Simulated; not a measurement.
## Several inputs for CdS with Cl replacing S

Cell: a supercell of CdS (zinc blende type, F-43m) built from a COD entry, with all atoms left at the host's positions.

Space group F-43m (No. 216); a = 17.4990 Å.

```csv
site,Wyckoff,site symmetry,x,y,z
Cd1,16e,.3m,0.4167,0.0833,0.4167
Cd3,24g,2.mm,0.7500,0.0833,0.7500
Cd5,48h,..m,0.7500,0.9167,0.5833
Cd14,4d,-43m,0.7500,0.7500,0.7500
Cd18,16e,.3m,0.0833,0.5833,0.9167
Cl,4a,-43m,0.5000,0.0000,0.5000
S29,48h,..m,0.6667,0.0000,0.6667
S32,16e,.3m,0.8333,0.8333,0.6667
S36,16e,.3m,0.1667,0.6667,0.8333
S42,24f,2.mm,0.0000,0.6667,0.0000
```

One atom of each set is listed; the run and its k-mesh use a cell of 54 atoms with edges of 12.37, 12.37, 12.37 Å.

Reference run. Computed with an electronic-structure code: DFT, PBE, plane waves and PAW, scalar-relativistic, 420 eV cutoff, Γ-centred 2×2×2 k-points, Fermi–Dirac smearing 0.01 eV, cell charge +1.

It gives V_zz (10²¹ V/m²) Cd1 9.89 (η 0.00), S29 1.98 (η 0.10), among others. Each of these runs changes the input as listed (caps on SCF iterations aside):

A. hamiltonian.pseudopotentials: {kind: paw} → {kind: paw, source: dft}; scf.occupations.width: 0.01 → 0.005
B. hamiltonian.xc: pbe → rpbe; scf.mixing.preconditioner: not typed → resta

Task: How does each run end, and how far do the gradients move?

Result: 

```json
{"run": "A", "Cd1 V_zz (η)": "10.40 (0.00)", "S29 V_zz (η)": "1.98 (0.10)", "largest change of a gradient tensor, all atoms": "0.51", "note": "converged; another set of PAW files; cutoff taken 660 eV"}
{"run": "B", "Cd1 V_zz (η)": "10.03 (0.00)", "S29 V_zz (η)": "1.95 (0.10)", "largest change of a gradient tensor, all atoms": "0.14", "note": "converged; another functional"}
```

Run A moves them most, on Cd1 (V_zz from 9.89 to 10.40); against its own size the tensor moves most on Cd5 among sites above 0.3 (by 0.03, V_zz from 0.56 to 0.59).

In run A the shift comes from hamiltonian.pseudopotentials: the other keys steer the path to self-consistency or leave the density as it is (the gap is far wider than the smearing).

In run B the shift comes from hamiltonian.xc: the other keys steer the path to self-consistency or leave the density as it is.

On the reference run: The defect repeats with the cell of 54 atoms, so it feels its images: sites between two images don't show the values beside a lone defect, and zeros or small values of η there can come from the images' arrangement. A uniform background compensates the cell's charge. Without spin–orbit coupling (the program notes it for Cd) the gradients can shift by some per cent, and by up to a factor of two, as the program warns. The neighbours have not yet relaxed around the defect (largest force 1.3 eV/Å), so a real crystal will differ.

Timing: 3 timed runs behind this (inputs of 54 atoms) took 62 s to 2.7 min of wall time each, on 4 threads of Arm Neoverse V2. Launch command: `dft run input.yaml --threads 4 --pin off --max-ram 8192MiB --backend cpu --events-out ev --progress --plain --runs-dir out`. The machines were shared, and the program was a development build.
